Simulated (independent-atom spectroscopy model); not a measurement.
**Cr₃B₄: neutron scattering length density**

Material: Cr₃B₄, density 5.766 g/cm³ (from a cell in the Crystallography Open Database). Computed from tabulated neutron scattering lengths and cross sections; absorption goes as the wavelength, and magnetic scattering is left out.

Input settings:

```yaml
task: "neutron"
elements: ["Cr", "B"]
counts: [3, 4]
density: 5.766   # g/cm^3
wavelength: 1.798   # A
hydrogen: "none present"
```

Wavelength 1.798 Å.

| Item | Value |
| --- | --- |
| Scattering length density | 5.60 × 10⁻⁶ Å⁻² |
| Absorption coefficient | 53.6 cm⁻¹ |
| Incoherent coefficient | 0.214 cm⁻¹ |
| N × coherent cross section (no crystal structure) | 0.334 cm⁻¹ |
| 1/e length, absorption and incoherent | 0.186 mm |
| X-ray scattering length density at Cu Kα (rₑNΣf₁, Henke) | 45.0 × 10⁻⁶ Å⁻² |
